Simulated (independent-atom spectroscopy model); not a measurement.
**Microprobe k-ratios of MgV₂O₄**

Material: MgV₂O₄, density 4.233 g/cm³ (from a cell in the Crystallography Open Database). Simulated microprobe data: single-scattering Monte Carlo (8000 tracks, Dirac elastic cross sections, Joy-Luo stopping), k-ratios against notional pure-element standards, absorption on the way out, no fluorescence or Coster-Kronig feeding. H to Be give no line. Absorption of lines under 1 keV comes from tables that are poor there, so their k-ratios are uncertain by tens of per cent; lines near an edge of the matrix are ill-defined too.

Input settings:

```yaml
task: "epma"
elements: ["Mg", "V", "O"]
counts: [1, 2, 4]
density: 4.233   # g/cm^3
beam_energy: 10.0   # keV
take_off_angle: 40   # deg
```

Beam 10 keV at normal incidence, take-off angle 40°.

| line | mass share (%) | k-ratio | k / mass fraction | escaping fraction | mean depth (nm) |
| --- | --- | --- | --- | --- | --- |
| Mg Kα | 12.8 | 0.0996 | 0.78 | 0.69 | 210 |
| V Kα | 53.6 | 0.469 | 0.88 | 0.99 | 140 |
| O Kα | 33.6 | 0.143 | 0.42 | 0.30 | 230 |

Run: 0.43 s of CPU time on 1 thread of Intel(R) Xeon(R) Processor @ 2.60GHz (shared host), peak memory 0.87 GiB. The time includes the standards where they had not yet been cached.
